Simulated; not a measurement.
W2C:
Space group P-3m1 (No. 164); a = b = 3.0200 Å, c = 4.6136 Å, α = β = 90.00°, γ = 120.00°

| atom | site | symmetry | x | y | z |
|---|---|---|---|---|---|
| C | 1a | -3m. | 0.0000 | 0.0000 | 0.0000 |
| W | 2d | 3m. | 0.3333 | 0.6667 | 0.2541 |

Relaxed at zero pressure with DFT-LDA with PAW potentials.

Q: The volume is raised by 3 % and shape and atoms relax at that volume. What pressure results, and how do the axes share the change?

A: -9.6 GPa; a 1.1 %, b 1.1 %, c 0.8 %; the energy rises by 11 meV/atom.

Q: Give the new structure.

A: 
Space group P-3m1 (No. 164); a = b = 3.053 Å, c = 4.650 Å, α = β = 90.00°, γ = 120.00°

```csv
atom,site,symmetry,x,y,z
C,1a,-3m.,0.0000,0.0000,0.0000
W,2d,3m.,0.3333,0.6667,0.2522
```

The phase is kept; no other phase was compared at this pressure.

Symmetry was held in the LDA relaxation; of distortions, only those at the zone centre were tested. No spin polarisation was allowed. Spin–orbit coupling is left out wherever it is not named.

Potentials: the later of the program's two PAW sets.
